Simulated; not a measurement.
BN (P6_3/mmc), relaxed with r²SCAN+D4 (plane waves, PAW): a = b = 2.498 Å, c = 13.743 Å, α = β = 90.00°, γ = 120.00°.

| Item | Value |
|---|---|
| gap (eV) | 4.37 |
| ΔH_f (eV/atom) | -1.38 |
| B₀ by P(V) fit (GPa) | 29.1 |
| ε∞ | 3.70 |
| highest Γ mode, no LO–TO term (cm⁻¹) | 1375 |
| electron conductivity mass (mₑ) | 0.52 |

**Question.** The same phase is relaxed and computed with PBE+D3(BJ) in the same code. What are the cell and these values now?

**Answer.** a = b = 2.506 Å, c = 13.766 Å, α = β = 90.00°, γ = 120.00°.

- gap (eV): 3.86
- ΔH_f (eV/atom): -1.24
- B₀ by P(V) fit (GPa): 25.7
- ε∞: 3.93
- highest Γ mode, no LO–TO term (cm⁻¹): 1355
- electron conductivity mass (mₑ): 0.54

Not the usual ambient phase: BN, P6_3/mmc (B on 4f, N on 4f). All cells were relaxed under the symmetry of their starts (and spin orders); stability against distortions was not tested throughout.

Potentials: the later of the program's two PAW sets.

The program is a plane-wave DFT code.

Formation energies count from the lowest solids of the elements computed at the same level, not from gases.
